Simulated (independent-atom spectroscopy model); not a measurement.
# X-ray reflectivity of MoSe₂ / B₄C / MgO

Simulated: specular X-ray reflectivity by Parratt recursion with Névot-Croce roughness and Henke factors; no beam divergence or background; θ is the grazing angle of incidence, not 2θ. Photon energy 6930.3 eV; layers from the top.

```tsv
layer	density (g/cm³)	thickness (nm)	roughness of its top (nm)
MoSe₂	6.38	32.2	0.61
B₄C	2.42	4.74	0.5
MgO	3.58	substrate	0.25
```

(θ (°), log₁₀ R): (0.080, -0.01), (0.110, -0.02), (0.140, -0.02), (0.170, -0.03), (0.200, -0.03), (0.230, -0.04), (0.260, -0.05), (0.290, -0.06), (0.320, -0.07), (0.350, -0.10), (0.380, -0.17), (0.410, -0.50), (0.440, -0.87), (0.470, -0.82), (0.500, -1.64), (0.530, -1.44), (0.560, -1.21), (0.590, -1.60), (0.620, -2.68), (0.650, -1.80), (0.680, -1.65), (0.710, -2.00), (0.740, -3.05), (0.770, -2.37), (0.800, -2.07), (0.830, -2.23), (0.860, -2.84), (0.890, -3.13), (0.920, -2.62), (0.950, -2.54), (0.980, -2.77), (1.010, -3.23), (1.040, -3.33), (1.070, -3.07), (1.100, -2.98), (1.130, -3.08), (1.160, -3.37), (1.190, -3.79), (1.220, -3.57), (1.250, -3.26)

The reflectivity stays below one half from 0.41° on. Away from its ends the grid shows 7 minima deeper than 0.02 in log₁₀ R, and log₁₀ R is -3.3 at 1.25°.
